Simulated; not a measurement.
Mo2N (anti-anatase, space group No. 141) under volume change, DFT-r²SCAN with PAW potentials, shape and atoms relaxed at each volume.

```csv
V (Å³/atom),E − E(relaxed) (meV/atom),P (GPa)
10.880,112.8,36.57
11.239,47.3,22.34
11.597,11.2,10.26
11.956,0.0,0.00
12.315,10.0,-8.70
12.673,38.0,-16.06
13.032,80.9,-22.12
```

Question: What does a third-order Birch–Murnaghan fit give for V₀, B₀ and B′?

Answer: V₀ = 11.96 Å³/atom, B₀ = 313 GPa, B′ = 4.5.

Space group I4_1/amd (anti-anatase). The workflow started from a Materials Project entry (that database holds measured and hypothetical structures alike); the Crystallography Open Database files this formula in space group No. 141, but the cells were not matched. Whether it is the stable phase at ambient conditions was not checked. The cell was relaxed with r²SCAN under the symmetry of its start; whether a distortion lowers the energy is not shown. No spin polarisation was allowed.

Potentials: the later of the program's two PAW sets.
